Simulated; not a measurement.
## Relaxation of CaPb2

Method: DFT PBE, scalar-relativistic, plane waves, PAW. (420 eV cutoff, 14×14×14 k-mesh, Gaussian smearing of 0.10 eV, no spin polarisation)

What was changed in CaC2: C → Pb on all its sites, cell and atoms relaxed.

Spin–orbit coupling is left out, which can shift energies with elements as heavy as these.

Input:

```yaml
crystal:
  lattice:
    - [-2.2709987423, 2.2709987423, 4.7749767844]
    - [2.2709987423, -2.2709987423, 4.7749767844]
    - [2.2709987423, 2.2709987423, -4.7749767844]
  atoms:
    - { symbol: Ca, position: [0.0, 0.0, 0.0] }
    - { symbol: Pb, position: [0.663991645, 0.663991645, 0.0] }
    - { symbol: Pb, position: [0.336008355, 0.336008355, 0.0] }
basis:
  ecutwfc: 420
kpoints:
  mp_grid: { grid: [14, 14, 14] }
hamiltonian:
  xc: pbe
scf:
  occupations: { method: gaussian, width: 0.1 }
output:
  forces: true
  stress: true
  eigenvalues: true
relax:
  adjacent_minimum: "off"
  f_tol: 0.01
  max_steps: 60
  cell: { stress_tol: 0.1 }
```

F is the free energy. Steps run on the plane waves of an earlier cell, but the last one, and at times one on the way, on a freshly chosen basis, so a repeated geometry can differ a little in energy.

Steps:

| step | F − F(1) (eV) | largest force component (eV/Å) | V (Å³/atom) | P (GPa) |
| --- | --- | --- | --- | --- |
| 1 | 0.0000 | 0.015 | 32.836 | -0.26 |
| 2 | -0.0031 | 0.014 | 32.549 | -0.05 |
| 3 | -0.0093 | 0.010 | 31.983 | 0.26 |
| 4 | -0.0275 | 0.202 | 31.780 | 0.09 |
| 5 | -0.0762 | 0.010 | 30.895 | 1.08 |
| 6 | -0.0845 | 0.003 | 31.673 | 0.19 |
| 7 | -0.0854 | 0.006 | 31.853 | -0.01 |
| 8 | -0.0864 | 0.007 | 31.853 | 0.01 |
| 9 | -0.0866 | 0.002 | 31.849 | 0.00 |
| 10 | -0.0866 | 0.002 | 31.849 | 0.00 |

Relaxed structure:

```yaml
crystal:
  lattice:
    - [-2.09425, 2.09425, 5.44624]
    - [2.09425, -2.09425, 5.44624]
    - [2.09425, 2.09425, -5.44624]
  atoms:
    - { symbol: Ca, position: [0.00000, 0.00000, 0.00000] }
    - { symbol: Pb, position: [0.68104, 0.68104, 0.00000] }
    - { symbol: Pb, position: [0.31896, 0.31896, 0.00000] }
```

Symmetry: I4/mmm, No. 139, tetragonal system. Conventional cell: a = 4.189 Å, b = 4.189 Å, c = 10.892 Å, α = 90.00°, β = 90.00°, γ = 90.00°. Ca (site symmetry 4/mmm) is surrounded by 10 Pb at 3.47 to 3.56 Å. Around Pb (site symmetry 4mm) lie 4 Pb at 3.32 Å and 5 Ca at 3.47 to 3.56 Å.

The run converged. The run took about 5 core-minutes.